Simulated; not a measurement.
YN (rock salt), relaxed with r²SCAN (plane waves, PAW): a = 4.8957 Å, b = 4.8957 Å, c = 4.8957 Å, α = 90.00°, β = 90.00°, γ = 90.00°.

| Item | Result |
|---|---|
| gap (eV) | 0.58 |
| ΔH_f (eV/atom) | -1.97 |
| B₀ by P(V) fit (GPa) | 169 |
| electron conductivity mass (mₑ) | 0.21 |

**Question.** The same phase is relaxed and computed with PBE in the same code. What are the cell and these values now?

**Answer.** a = b = c = 4.9061 Å, α = β = γ = 90.00°.

- gap (eV): 0.21
- ΔH_f (eV/atom): -1.69
- B₀ by P(V) fit (GPa): 159
- electron conductivity mass (mₑ): 0.16

All cells were relaxed under the symmetry of their starts (and spin orders); stability against distortions was not tested throughout. Rows with no word on spin ran without spin polarisation. Scalar-relativistic: spin–orbit coupling is off unless named, which matters more the heavier the elements.

Potentials: the earlier of the program's two PAW sets.

The program is a plane-wave DFT code.

Formation energies count from the lowest solids of the elements computed at the same level, not from gases.
